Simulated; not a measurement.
A run. Input:

Input:
```yaml
crystal:
  lattice:
    - [-6.815407939, 6.815407939, 2.9966179686]
    - [6.815407939, -6.815407939, 2.9966179686]
    - [6.815407939, 6.815407939, -2.9966179686]
  atoms:
    - { symbol: Nb, position: [0.5232823457, 0.7634100739, 0.9851807712] }
    - { symbol: Nb, position: [0.2881015745, 0.7732823457, 0.2598722718] }
    - { symbol: Nb, position: [0.7782293026, 0.5381015745, 0.0148192288] }
    - { symbol: Nb, position: [0.5134100739, 0.0282293026, 0.7401277282] }
    - { symbol: Nb, position: [0.2267176543, 0.4865899261, 0.5148192288] }
    - { symbol: Nb, position: [0.4618984255, 0.4767176543, 0.2401277282] }
    - { symbol: Nb, position: [0.9717706974, 0.7118984255, 0.4851807712] }
    - { symbol: Nb, position: [0.2365899261, 0.2217706974, 0.7598722718] }
    - { symbol: Nb, position: [0.9718467084, 0.229090121, 0.0080590715] }
    - { symbol: Nb, position: [0.7137876369, 0.2218467084, 0.2427565875] }
    - { symbol: Nb, position: [0.2210310494, 0.9637876369, 0.9919409285] }
    - { symbol: Nb, position: [0.979090121, 0.4710310494, 0.7572434125] }
    - { symbol: Nb, position: [0.7781532916, 0.020909879, 0.4919409285] }
    - { symbol: Nb, position: [0.0362123631, 0.0281532916, 0.2572434125] }
    - { symbol: Nb, position: [0.5289689506, 0.2862123631, 0.5080590715] }
    - { symbol: Nb, position: [0.770909879, 0.7789689506, 0.7427565875] }
    - { symbol: O, position: [0.0013733479, 0.3993970233, 0.1488201541] }
    - { symbol: O, position: [0.6025531938, 0.2513733479, 0.1019763246] }
    - { symbol: O, position: [0.2505768692, 0.8525531938, 0.8511798459] }
    - { symbol: O, position: [0.1493970233, 0.5005768692, 0.8980236754] }
    - { symbol: O, position: [0.7486266521, 0.8506029767, 0.3511798459] }
    - { symbol: O, position: [0.1474468062, 0.9986266521, 0.3980236754] }
    - { symbol: O, position: [0.4994231308, 0.3974468062, 0.6488201541] }
    - { symbol: O, position: [0.6006029767, 0.7494231308, 0.6019763246] }
    - { symbol: O, position: [0.4940413625, 0.8826380182, 0.1366952763] }
    - { symbol: O, position: [0.1073460862, 0.7440413625, 0.1114033443] }
    - { symbol: O, position: [0.7459427419, 0.3573460862, 0.8633047237] }
    - { symbol: O, position: [0.6326380182, 0.9959427419, 0.8885966557] }
    - { symbol: O, position: [0.2559586375, 0.3673619818, 0.3633047237] }
    - { symbol: O, position: [0.6426539138, 0.5059586375, 0.3885966557] }
    - { symbol: O, position: [0.0040572581, 0.8926539138, 0.6366952763] }
    - { symbol: O, position: [0.1173619818, 0.2540572581, 0.6114033443] }
    - { symbol: O, position: [0.0056193502, 0.6046905179, 0.3449696968] }
    - { symbol: O, position: [0.4106496533, 0.2556193502, 0.9009288322] }
    - { symbol: O, position: [0.2597208211, 0.6606496533, 0.6550303032] }
    - { symbol: O, position: [0.3546905179, 0.5097208211, 0.0990711678] }
    - { symbol: O, position: [0.7443806498, 0.6453094821, 0.1550303032] }
    - { symbol: O, position: [0.3393503467, 0.9943806498, 0.5990711678] }
    - { symbol: O, position: [0.4902791789, 0.5893503467, 0.8449696968] }
    - { symbol: O, position: [0.395309482, 0.7402791789, 0.4009288322] }
    - { symbol: O, position: [0.4838651619, 0.0932844581, 0.3637070613] }
    - { symbol: O, position: [0.8701581006, 0.7338651619, 0.8905807038] }
    - { symbol: O, position: [0.7295773968, 0.1201581006, 0.6362929387] }
    - { symbol: O, position: [0.8432844581, 0.9795773968, 0.1094192962] }
    - { symbol: O, position: [0.2661348381, 0.1567155419, 0.1362929387] }
    - { symbol: O, position: [0.8798418994, 0.5161348381, 0.6094192962] }
    - { symbol: O, position: [0.0204226032, 0.1298418994, 0.8637070613] }
    - { symbol: O, position: [0.9067155419, 0.2704226032, 0.3905807038] }
kpoints:
  mp_grid: { grid: [5, 5, 5] }
hamiltonian:
  xc: pbesol
  pseudopotentials: { paw: { folder: ./paw }, kind: paw }
scf:
  occupations: { method: fixed }
elastic: { mode: relaxed_ion, stencil: two_point, amplitude: 0.005, f_tol: 0.0005 }
```

Output (shortened):

```
Pseudopotential: Nb, paw, valence charge 13
Pseudopotential: O, paw, valence charge 6
Functional definition: PBEsol
Crystal: 48 atoms, lattice volume = 556.769 Å³
Basis set: ecut = 420 eV, 10823 PW (Γ), exchange–correlation on 144×144×144 points (8 copies of the dense FFT grid, shifted against one another)
Bands: 248, of which v1, the nominal top of the filled ones, is band 200 counted from 1 (199 counted from 0)
Symmetry: 8 space group operations
Space group: I41/a (ITA 88), of the structure as read, at distance tolerance 8.2e-5 Å
k-points: 21 of 125
SCF 1 converged in 18 iterations: F = -89918.304999 eV  dr2 = 7.24e-14
relax step   1: F+E_penalty+E_count = -89918.30499941 eV  Δ(F+E_penalty+E_count) = +0.000e0 eV  max|allowed force component| = 1.353e-3 eV/Å  Δτ_max = 0.0000 Å  (18 SCF iters, accepted)
Crystal: 48 atoms, lattice volume = 556.769 Å³
SCF 2 converged in 13 iterations: F = -89918.305001 eV  dr2 = 4.94e-14
relax step   2: F+E_penalty+E_count = -89918.30500088 eV  Δ(F+E_penalty+E_count) = -1.469e-6 eV  max|allowed force component| = 8.478e-4 eV/Å  Δτ_max = 0.0002 Å  (13 SCF iters, accepted)
Crystal: 48 atoms, lattice volume = 556.769 Å³
SCF 3 converged in 9 iterations: F = -89918.305001 eV  dr2 = 1.93e-14
relax step   3: F+E_penalty+E_count = -89918.30500132 eV  Δ(F+E_penalty+E_count) = -4.418e-7 eV  max|allowed force component| = 3.384e-4 eV/Å  Δτ_max = 0.0000 Å  (9 SCF iters, accepted)
Crystal: 48 atoms, lattice volume = 556.769 Å³
SCF 4 converged in 10 iterations: F = -89918.305001 eV  dr2 = 1.16e-15
Crystal: 48 atoms, lattice volume = 553.985 Å³
Basis set: ecut = 420 eV, 10759 PW (Γ), exchange–correlation on 144×144×144 points (8 copies of the dense FFT grid, shifted against one another)
Symmetry: 4 space group operations
k-points: 39 of 125
SCF 5 converged in 17 iterations: F = -89918.280108 eV  dr2 = 6.84e-14
relax step   1: F+E_penalty+E_count = -89918.28010848 eV  Δ(F+E_penalty+E_count) = +0.000e0 eV  max|allowed force component| = 1.332e-1 eV/Å  Δτ_max = 0.0000 Å  (17 SCF iters, accepted)
Crystal: 48 atoms, lattice volume = 553.985 Å³
SCF 6 converged in 14 iterations: F = -89918.284677 eV  dr2 = 9.19e-14
relax step   2: F+E_penalty+E_count = -89918.28467651 eV  Δ(F+E_penalty+E_count) = -4.568e-3 eV  max|allowed force component| = 6.305e-2 eV/Å  Δτ_max = 0.0048 Å  (14 SCF iters, accepted)
Crystal: 48 atoms, lattice volume = 553.985 Å³
SCF 7 converged in 15 iterations: F = -89918.286901 eV  dr2 = 2.67e-14
relax step   3: F+E_penalty+E_count = -89918.28690073 eV  Δ(F+E_penalty+E_count) = -2.224e-3 eV  max|allowed force component| = 4.163e-2 eV/Å  Δτ_max = 0.0038 Å  (15 SCF iters, accepted)
Crystal: 48 atoms, lattice volume = 553.985 Å³
SCF 8 converged in 16 iterations: F = -89918.282740 eV  dr2 = 2.77e-14
relax step   4: F+E_penalty+E_count = -89918.28273973 eV  Δ(F+E_penalty+E_count) = +4.161e-3 eV  max|allowed force component| = 1.549e-1 eV/Å  Δτ_max = 0.0170 Å  (16 SCF iters, rejected (line search))
Crystal: 48 atoms, lattice volume = 553.985 Å³
SCF 9 converged in 15 iterations: F = -89918.288260 eV  dr2 = 8.82e-14
relax step   5: F+E_penalty+E_count = -89918.28826016 eV  Δ(F+E_penalty+E_count) = -1.359e-3 eV  max|allowed force component| = 1.356e-2 eV/Å  Δτ_max = 0.0085 Å  (15 SCF iters, accepted)
Crystal: 48 atoms, lattice volume = 553.985 Å³
SCF 10 converged in 13 iterations: F = -89918.288243 eV  dr2 = 8.21e-14
[...]
  atom  31  O     -0.00019115     0.00011174    -0.00016657
  atom  32  O      0.00011174     0.00019115    -0.00016657
  atom  33  O     -0.00010186     0.00002495    -0.00006184
  atom  34  O      0.00002495     0.00010186    -0.00006184
  atom  35  O      0.00010186    -0.00002495    -0.00006184
  atom  36  O     -0.00002495    -0.00010186    -0.00006184
  atom  37  O      0.00010186    -0.00002495     0.00006184
  atom  38  O     -0.00002495    -0.00010186     0.00006184
  atom  39  O     -0.00010186     0.00002495     0.00006184
  atom  40  O      0.00002495     0.00010186     0.00006184
  atom  41  O     -0.00018135    -0.00007301    -0.00023380
  atom  42  O     -0.00007301     0.00018135    -0.00023380
  atom  43  O      0.00018135     0.00007301    -0.00023380
  atom  44  O      0.00007301    -0.00018135    -0.00023380
  atom  45  O      0.00018135     0.00007301     0.00023380
  atom  46  O      0.00007301    -0.00018135     0.00023380
  atom  47  O     -0.00018135    -0.00007301     0.00023380
  atom  48  O     -0.00007301     0.00018135     0.00023380
  max |Σ_I F_I| component: 4.34e-19 eV/Å
--- Stress (GPa, compression-positive) ---
        0.002408       0.000000       0.000000
        0.000000       0.002408       0.000000
        0.000000       0.000000       0.001487
  P = ⅓ Tr σ = 0.0021 GPa (0.021 kbar)
--- Band table (eV; the first three rows and the last of 21) ---
  k-point 0: bands = ["-43.4960", "-43.4849", "-43.4844", "-43.4844", "-43.4843", "-43.4843", "-43.4839", "-43.4729", "-43.3521", "-43.3519", "-43.3518", "-43.3518", "-43.3518", "-43.3518", "-43.3518", "-43.3516", "-20.1804", "-20.1634", "-20.1634", …
  k-point 1: bands = ["-43.4954", "-43.4880", "-43.4844", "-43.4844", "-43.4843", "-43.4843", "-43.4808", "-43.4735", "-43.3521", "-43.3519", "-43.3518", "-43.3518", "-43.3518", "-43.3518", "-43.3517", "-43.3516", "-20.1765", "-20.1599", "-20.1599", …
  k-point 2: bands = ["-43.4938", "-43.4912", "-43.4844", "-43.4844", "-43.4844", "-43.4844", "-43.4776", "-43.4751", "-43.3520", "-43.3520", "-43.3518", "-43.3518", "-43.3518", "-43.3518", "-43.3517", "-43.3516", "-20.1655", "-20.1503", "-20.1503", …
  k-point 20: bands = ["-43.4920", "-43.4902", "-43.4896", "-43.4883", "-43.4804", "-43.4792", "-43.4786", "-43.4768", "-43.3520", "-43.3520", "-43.3519", "-43.3519", "-43.3517", "-43.3517", "-43.3517", "-43.3516", "-20.1681", "-20.1654", "-20.1635", …
--- Elastic constants: 4 strain directions × 2 members + reference (group order 8) ---
  dense FFT box of the reference and of every strained cell: 72×72×72
  strains applied: 11, 33, 23, 12; error gains …
  reference relaxed by the batch: 3 steps …
  largest displacement 2.0e-4 Å; the constants are those of the deck's cell at these positions:
  atoms:
    - { symbol: Nb, position: [0.5232839312772588, 0.7634132088591389, 0.9851836691840047] }
    - { symbol: Nb, position: [0.2881002620932543, 0.773283931277259, 0.25987072241812004] }
    - { symbol: Nb, position: [0.7782295396751342, 0.5381002620932542, 0.014816330815995316] }
    - { symbol: Nb, position: [0.513413208859139, 0.028229539675134294, 0.7401292775818801] }
    - { symbol: Nb, position: [0.22671606872274108, 0.486586791140861, 0.5148163308159953] }
    - { symbol: Nb, position: [0.46189973790674577, 0.4767160687227412, 0.24012927758188007] }
    - { symbol: Nb, position: [0.9717704603248658, 0.7118997379067458, 0.4851836691840048] }
    - { symbol: Nb, position: [0.23658679114086104, 0.22177046032486572, 0.7598707224181199] }
    - { symbol: Nb, position: [0.9718604420074815, 0.22910052314852414, 0.008061543801184012] }
    - { symbol: Nb, position: [0.7137988982062975, 0.22186044200748142, 0.24275991885895745] }
    - { symbol: Nb, position: [0.22103897934734001, 0.9637988982062976, 0.9919384561988162] }
    - { symbol: Nb, position: [0.9791005231485241, 0.47103897934734007, 0.7572400811410426] }
    - { symbol: Nb, position: [0.7781395579925189, 0.020899476851476084, 0.49193845619881615] }
    - { symbol: Nb, position: [0.03620110179370256, 0.02813955799251866, 0.25724008114104263] }
    - { symbol: Nb, position: [0.52896102065266, 0.28620110179370256, 0.508061543801184] }
    - { symbol: Nb, position: [0.7708994768514761, 0.7789610206526603, 0.7427599188589575] }
    - { symbol: O, position: [0.0013565005802444186, 0.39939358682954473, 0.14880433818928485] }
    - { symbol: O, position: [0.6025521623909597, 0.2513565005802445, 0.10196291375069969] }
    - { symbol: O, position: [0.25058924864025994, 0.8525521623909595, 0.851195661810715] }
    - { symbol: O, position: [0.14939358682954484, 0.5005892486402599, 0.8980370862493006] }
    - { symbol: O, position: [0.7486434994197555, 0.850606413170455, 0.3511956618107152] }
    - { symbol: O, position: [0.14744783760904037, 0.9986434994197555, 0.39803708624930045] }
    - { symbol: O, position: [0.4994107513597401, 0.39744783760904046, 0.648804338189285] }
    - { symbol: O, position: [0.6006064131704552, 0.7494107513597401, 0.6019629137506997] }
    - { symbol: O, position: [0.494063556679223, 0.8826546303930444, 0.13670432637603197] }
    - { symbol: O, position: [0.10735923030319106, 0.7440635566792231, 0.11140892628617877] }
    - { symbol: O, position: [0.7459503040170123, 0.3573592303031911, 0.8632956736239681] }
    - { symbol: O, position: [0.6326546303930444, 0.9959503040170126, 0.8885910737138215] }
    - { symbol: O, position: [0.25593644332077714, 0.3673453696069557, 0.3632956736239681] }
    - { symbol: O, position: [0.642640769696809, 0.5059364433207771, 0.38859107371382134] }
    - { symbol: O, position: [0.004049695982987683, 0.8926407696968089, 0.6367043263760319] }
    - { symbol: O, position: [0.11734536960695559, 0.2540496959829877, 0.6114089262861787] }
    - { symbol: O, position: [0.005629869577681079, 0.6047019161804331, 0.3449766672011165] }
    - { symbol: O, position: [0.41065320237656455, 0.25562986957768113, 0.9009279533972481] }
    - { symbol: O, position: [0.2597252489793164, 0.6606532023765646, 0.6550233327988834] }
    - { symbol: O, position: [0.35470191618043306, 0.5097252489793165, 0.0990720466027519] }
    - { symbol: O, position: [0.7443701304223189, 0.6452980838195671, 0.15502333279888342] }
    - { symbol: O, position: [0.3393467976234355, 0.9943701304223191, 0.599072046602752] }
    - { symbol: O, position: [0.4902747510206836, 0.5893467976234354, 0.8449766672011166] }
    - { symbol: O, position: [0.3952980838195671, 0.7402747510206835, 0.4009279533972481] }
    - { symbol: O, position: [0.4838649817316322, 0.09328156121960454, 0.36370382695164244] }
    - { symbol: O, position: [0.8701611547799899, 0.7338649817316322, 0.8905834205120277] }
    - { symbol: O, position: [0.7295777342679622, 0.12016115477998981, 0.6362961730483577] }
    - { symbol: O, position: [0.8432815612196045, 0.9795777342679621, 0.1094165794879723] }
    - { symbol: O, position: [0.26613501826836783, 0.15671843878039549, 0.13629617304835764] }
    - { symbol: O, position: [0.8798388452200102, 0.5161350182683678, 0.6094165794879723] }
    - { symbol: O, position: [0.020422265732037925, 0.12983884522001016, 0.8637038269516424] }
    - { symbol: O, position: [0.9067184387803957, 0.27042226573203787, 0.3905834205120278] }
  C = ∂σ_k/∂η_j (tension-positive GPa; Voigt order 11 22 33 23 13 12):
       369.893    112.030    181.434      0.000      0.000     -0.553
       112.030    369.893    181.434      0.000      0.000      0.553
       181.335    181.335    394.515      0.000      0.000      0.000
         0.000      0.000      0.000     84.843      0.000      0.000
         0.000      0.000      0.000      0.000     84.843      0.000
        -0.527      0.527      0.000      0.000      0.000     51.386
  reference stress σ⁰ (GPa):     -0.002     -0.002     -0.001      0.000      0.000      0.000
  moduli (Voigt/Reuss/Hill, GPa): K = 231.54/227.95/229.74   G = 88.18/80.69/84.44   E = 225.66   ν = 0.336
  mechanically stable: yes (min eigenvalue of sym C = 51.38 GPa)
  strain η (Voigt 11):  stress-route row diagonal C_11 = 369.89 GPa, energy-path curvature d²(F+E_count+ΔE)/dδ²/Ω₀ = 371.20 GPa
         δ    σ_11 (GPa)             F (eV)   n_scf  n_hpsi   n_pw
    -5.000e-3      -1.8536      -89918.2886986      10  140456  10866   relax 11 steps, max|allowed force component| 3.36e-4 eV/Å
     5.000e-3       1.8453      -89918.2888642      10  146742  10974   relax 9 steps, max|allowed force component| 4.79e-4 eV/Å
  strain η (Voigt 33):  stress-route row diagonal C_33 = 394.51 GPa, energy-path curvature d²(F+E_count+ΔE)/dδ²/Ω₀ = 394.24 GPa
         δ    σ_33 (GPa)             F (eV)   n_scf  n_hpsi   n_pw
    -5.000e-3      -2.0095      -89918.2878648      10   79722  10854   relax 8 steps, max|allowed force component| 4.35e-4 eV/Å
     5.000e-3       1.9356      -89918.2883001      10   78931  10958   relax 5 steps, max|allowed force component| 4.92e-4 eV/Å
  strain η (Voigt 23):  stress-route row diagonal C_44 = 84.84 GPa, energy-path curvature d²(F+E_count+ΔE)/dδ²/Ω₀ = 84.85 GPa
         δ    σ_23 (GPa)             F (eV)   n_scf  n_hpsi   n_pw
    -5.000e-3      -0.4242      -89918.3013099       9  211542  10916   relax 9 steps, max|allowed force component| 3.92e-4 eV/Å
     5.000e-3       0.4242      -89918.3013097      10  224953  10916   relax 7 steps, max|allowed force component| 3.77e-4 eV/Å
  strain η (Voigt 12):  stress-route row diagonal C_66 = 51.39 GPa, energy-path curvature d²(F+E_count+ΔE)/dδ²/Ω₀ = 51.38 GPa
         δ    σ_12 (GPa)             F (eV)   n_scf  n_hpsi   n_pw
    -5.000e-3      -0.2569      -89918.3026837      10  139853  10928   relax 6 steps, max|allowed force component| 4.46e-4 eV/Å
     5.000e-3       0.2569      -89918.3026836       8  132959  10928   relax 4 steps, max|allowed force component| 4.14e-4 eV/Å
```

Cost: about 10 core-hours (a rough figure) on shared cores.

Space group I4_1/a. The workflow started from a Materials Project entry (that database holds measured and hypothetical structures alike); the Crystallography Open Database files this formula in space group No. 88, but the cells were not matched. Its standing as an ambient phase is unchecked. The PBEsol relaxation kept the symmetry of its start; whether a distortion lowers the energy is not shown. No spin polarisation was allowed. Scalar-relativistic: spin–orbit coupling is off unless named, which matters more the heavier the elements.

Potentials: the earlier of the program's two PAW sets. The files were generated under PBE; for other functionals the program regenerates the frozen cores, and for LDA and PBEsol the local potential too.

The program is a plane-wave DFT code.
